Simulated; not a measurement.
# Relaxation: Lu$_{2}$MgS$_{4}$

Input:

```yaml
crystal:
  lattice:
    - [-0.09320161, 5.4788397, 5.59566909]
    - [5.45237614, -0.19467364, 5.69714113]
    - [5.3789161, 5.50685069, -0.1212136]
  atoms:
    - { symbol: Lu, position: [0.62064, 0.629673, 0.624107] }
    - { symbol: Lu, position: [0.134754, 0.634981, 0.615701] }
    - { symbol: Lu, position: [0.628523, 0.624363, 0.126493] }
    - { symbol: Lu, position: [0.626149, 0.115582, 0.636264] }
    - { symbol: S, position: [0.378358, 0.364915, 0.381519] }
    - { symbol: S, position: [0.377201, 0.878004, 0.871092] }
    - { symbol: S, position: [0.367152, 0.376493, 0.892156] }
    - { symbol: S, position: [0.887214, 0.368319, 0.877167] }
    - { symbol: S, position: [0.865197, 0.386211, 0.362657] }
    - { symbol: S, position: [0.887183, 0.876988, 0.881821] }
    - { symbol: S, position: [0.368905, 0.872713, 0.377433] }
    - { symbol: S, position: [0.862141, 0.881699, 0.361386] }
    - { symbol: Mg, position: [0.007791, 0.005626, 0.006833] }
    - { symbol: Mg, position: [0.251103, 0.257699, 0.252818] }
kpoints:
  mp_grid: { grid: [3, 3, 3], shift: [0.5, 0.5, 0.0] }
magnetization:
  spin_polarized: false
scf:
  occupations: { method: methfessel_paxton, width: 0.2141 }
  lower_state_search: "off"
hamiltonian:
  pseudopotentials: { kind: paw }
  xc: r2scan
basis:
  ecutwfc: 500
  fft_grid_basis: typed
relax:
  max_steps: 60
  cell: { p_target: 0.0 }
  f_tol: 0.03
output:
  forces: true
  stress: true
  eigenvalues: true
  populations: true
  elf: true
  write_potential: true
  volumetric_format: npy
  dos:
    e_range: [-12, 8]
    de: 0.05
    projected: { site_lists: { Lu: [Lu], Mg: [Mg], S: [S] } }
  bader: false
checkpoint:
  read: saved_state
```

Run with:

```bash
dft run input.yaml --threads 2 --pin off --max-ram 2560MiB --backend cpu --events-out ev --progress --plain --runs-dir out
```

Origin of the cell: a known structure type with other elements, at an estimated volume, so it need not be a known compound.

The saved state is a converged single point of the same cell.

Excerpt of the output:

```
Lu: projections on atomic orbitals take those of the free atom [Kr 4d10] 4f14 5s2 5p6 5d1 6s2, of charge +0.00 (hamiltonian.pseudopotentials.projection_atoms); the dataset's partial waves lea […]
Pseudopotentials: kind: paw
Pseudopotential: Lu, paw, valence charge 25, recommended cutoff 500 eV (meta_gga), Lu.paw
Pseudopotential: S, paw, valence charge 6, recommended cutoff 500 eV (meta_gga), S.paw
Pseudopotential: Mg, paw, valence charge 10, recommended cutoff 500 eV (meta_gga), Mg.paw
Functional definition: r2SCAN
  exchange = r2scan_x(k0 = k0, k1 = k1, a1 = a1)
  correlation = r2scan_c
Crystal: 14 atoms, lattice volume = 348.311 Å³
Basis set: ecut = 500 eV, 8849 PW (Γ), exchange–correlation on 240×240×240 points (64 copies of the dense FFT grid, shifted against one another)
Bands: 101, of which v1, the nominal top of the filled ones, is band 84 counted from 1 (83 counted from 0)
[… 13 lines left out …]
Initial density: read from a saved state, or passed on in memory by an earlier SCF of this step, an earlier step, the calling program or the single point that the run made first
Functional: x = r2scan, c = r2scan; τ floored in thin density (d = 2e-4 eV/Å³)
SCF iter   1: F=—  HF=-70102.239482 eV  Δρ=8.81e-4  dr2=2.05e-3  dr2_τ=3.42e-4
SCF iter   2: F=—  HF=-70102.245162 eV  S|Δr|=    0.00e0  Δρ=4.77e-4  dr2=6.46e-4  dr2_τ=1.39e-4
SCF iter   3: F=—  HF=-70102.245690 eV  S|Δr|=    0.00e0  Δρ=1.19e-4  dr2=5.54e-5  dr2_τ=3.63e-6
SCF iter   4: F=—  HF=-70102.245752 eV  S|Δr|=    0.00e0  Δρ=7.60e-5  dr2=2.31e-5  dr2_τ=1.54e-6
SCF iter   5: F=—  HF=-70102.245752 eV  S|Δr|=    0.00e0  Δρ=2.67e-5  dr2=3.74e-6  dr2_τ=2.42e-7
SCF iter   6: F=—  HF=-70102.245754 eV  S|Δr|=    0.00e0  Δρ=7.56e-6  dr2=4.11e-7  dr2_τ=1.57e-8
SCF iter   7: F=—  HF=-70102.245754 eV  S|Δr|=    0.00e0  Δρ=3.90e-6  dr2=6.18e-8  dr2_τ=3.64e-9
SCF iter   8: F=-70102.245754 eV  HF=-70102.245754 eV  S|Δr|=    0.00e0  Δρ=2.45e-6  dr2=2.48e-8  dr2_τ=2.07e-9
relax step   1: F+E_penalty+E_count = -70102.245754 eV  Δ(F+E_penalty+E_count) = +0.000e0 eV  max|allowed force component| = 1.923e0 eV/Å  Δτ_max = 0.0000 Å  P = -4.935 GPa  Ω = 348.311 Å³  ( […]
relax step   2: F+E_penalty+E_count = -70104.123488 eV  Δ(F+E_penalty+E_count) = -1.878e0 eV  max|allowed force component| = 6.455e-1 eV/Å  Δτ_max = 0.1947 Å  P = +2.863 GPa  Ω = 317.403 Å³ […]
relax step   3: F+E_penalty+E_count = -70104.373507 eV  Δ(F+E_penalty+E_count) = -2.500e-1 eV  max|allowed force component| = 4.223e-2 eV/Å  Δτ_max = 0.0989 Å  P = -0.097 GPa  Ω = 328.845 Å³ […]
relax step   4: F+E_penalty+E_count = -70104.375957 eV  Δ(F+E_penalty+E_count) = -2.450e-3 eV  max|allowed force component| = 2.915e-3 eV/Å  Δτ_max = 0.0084 Å  P = -0.012 GPa  Ω = 328.153 Å³ […]
relax step   5: F+E_penalty+E_count = -70104.372592 eV  Δ(F+E_penalty+E_count) = +3.365e-3 eV  max|allowed force component| = 2.877e-3 eV/Å  Δτ_max = 0.0000 Å  P = -0.016 GPa  Ω = 328.153 Å³  stress off target by 2.81e-2 GPa […]
SCF 5 converged in 7 iterations: F = -70104.372592 eV  dr2 = 4.79e-11
basis re-selected at this cell: Δ(F+E_penalty+E_count) = +3.365e-3 eV, ΔP = -0.003 GPa vs the last step (what re-selecting the basis moved, of the pressure what is left beyond the Pulay corre […]
SCF converged after 7 iterations
Stability not checked: this state was not tested for a lower state beside it, because cold or Methfessel-Paxton smearing, or corrected tetrahedra, fill the levels in a way that the test cannot read (fill_not_monotonic; […]
Free energy (F): -70104.372592 eV
Harris-Foulkes:  -70104.372592 eV  (|F-HF|=1.46e-11)
Internal energy: -70104.372592 eV  (E = F + TS)
E sigma→0 (E₀):  -70104.372592 eV
Fermi energy:    8.044244 eV
--- Per-component energies (eV) ---
  E_band       = -1246.250152
  E_kinetic    = 2688.962618
  E_local      = -38043.312838  (includes V_loc(G=0)·N_el)
  E_nonlocal   = 2694.572660
  E_hartree    = 15999.064283
  E_xc         = -1656.084015
  E_vxc        = -2015.383564  (∫ρ·V_xc dr)
  E_paw        = -35001.830868  (= ΣΔE_a)
  E_vpaw       = 1326.653999  (= ΣTr[D̂ρ^β])
  E_aug_tail   = 0.000058  (compensation charges beyond the density's cutoff)
  E_vtau       = 104.128905  (kinetic-family band-sum trace: ∫τ·v_τ [+ j·A + Jᵃ·Aᵃ] dr)
  E_ewald      = -16787.524031
  E_core_change = 1.779542  (= ΣΔE_core)
  E_smearing   = 0.000000  (= −TS)
  Σ components = -70104.372592   (vs F -70104.372592, Δ=0.00e0)
--- Forces (eV/Å), atoms counted from 1 ---
  atom   1  Lu     0.000176     0.000283    -0.000077
  atom   2  Lu     0.000751     0.000606    -0.000760
  atom   3  Lu     0.000538    -0.000467     0.001321
  atom   4  Lu    -0.000138     0.000938    -0.000119
  atom   5  S     -0.002877    -0.002072    -0.001058
  atom   6  S      0.002205    -0.002641    -0.001251
  atom   7  S      0.001944     0.001799    -0.000716
  atom   8  S     -0.001491     0.002668    -0.000360
  atom   9  S     -0.001501     0.000690    -0.000239
  atom  10  S      0.000338     0.000764     0.000605
  atom  11  S      0.001228    -0.000485     0.000165
  atom  12  S     -0.001370    -0.001632     0.001920
  atom  13  Mg     0.000299    -0.000165     0.000314
  atom  14  Mg    -0.000093    -0.000314     0.000258
  max |Σ_I F_I| component: 2.75e-5 eV/Å
--- Stress (GPa, compression-positive) ---
       -0.021997      -0.006025      -0.002743
       -0.006025      -0.021942       0.000026
       -0.002743       0.000026      -0.002779
  P = ⅓ Tr σ = -0.0156 GPa (-0.156 kbar)
--- Relaxed structure (4 steps of the walk, 4 accepted, 1 SCFs on fresh bases) ---
  F+E_penalty+E_count = -70104.372592 eV   max|allowed force component| = 2.877e-3 eV/Å   (the final SCF, on the basis selected at the relaxed cell)
  cell:  # Å, volume = 328.1531 Å³
    - [0.000652, 5.477033, 5.469529]
    - [5.477326, 0.000387, 5.469655]
    - [5.477586, 5.477545, 0.000296]
  atoms:
    - { symbol: Lu, position: [0.625854, 0.626682, 0.626226] }
    - { symbol: Lu, position: [0.125860, 0.626709, 0.626217] }
    - { symbol: Lu, position: [0.625917, 0.626590, 0.126258] }
    - { symbol: Lu, position: [0.625872, 0.126667, 0.626271] }
    - { symbol: S, position: [0.381380, 0.382183, 0.382333] }
    - { symbol: S, position: [0.392986, 0.870586, 0.870748] }
    - { symbol: S, position: [0.381367, 0.382198, 0.859160] }
    - { symbol: S, position: [0.869823, 0.393735, 0.870695] }
    - { symbol: S, position: [0.858843, 0.382689, 0.381773] }
    - { symbol: S, position: [0.870354, 0.871140, 0.870244] }
    - { symbol: S, position: [0.381916, 0.859615, 0.381710] }
    - { symbol: S, position: [0.870325, 0.871157, 0.393325] }
    - { symbol: Mg, position: [0.000889, 0.001639, 0.001253] }
    - { symbol: Mg, position: [0.250926, 0.251677, 0.251234] }
--- Löwdin populations: 14 sites ---
  site symbol       q [e]
     0     Lu     24.3289
     1     Lu     24.3290
     2     Lu     24.3289
     3     Lu     24.3289
     4      S      6.6471
     5      S      6.6473
     6      S      6.6472
     7      S      6.6473
     8      S      6.6473
     9      S      6.6473
    10      S      6.6473
    11      S      6.6472
    12     Mg      8.5081
    13     Mg      8.5081
  spilling = 0.002918 (of n_electrons = 168.000000)
```

Before:

Space group P1 (No. 1); the run's cell has a = 7.832 Å, b = 7.888 Å, c = 7.699 Å, α = 63.01°, β = 61.26°, γ = 60.62°. Shortest distances: Mg–S 2.29 Å, Lu–S 2.64 Å.

The relaxed structure.

Space group I4_1/amd (No. 141); the run's cell has a = 7.740 Å, b = 7.741 Å, c = 7.746 Å, α = 59.97°, β = 59.97°, γ = 60.04°. Shortest distances: Mg–S 2.48 Å, Lu–S 2.68 Å.

- Free energy lowered by: 151.9 meV/atom
- Volume change: -5.79 %
- Final pressure: -0.02 GPa
- Relaxation steps listed: 5

Caveats: no spin-orbit coupling, though heavy elements are present; wide smearing.

The run took 6.5 min on 2 threads of Arm Neoverse V2, on a shared host, peak memory 1.7 GiB, from a saved density.
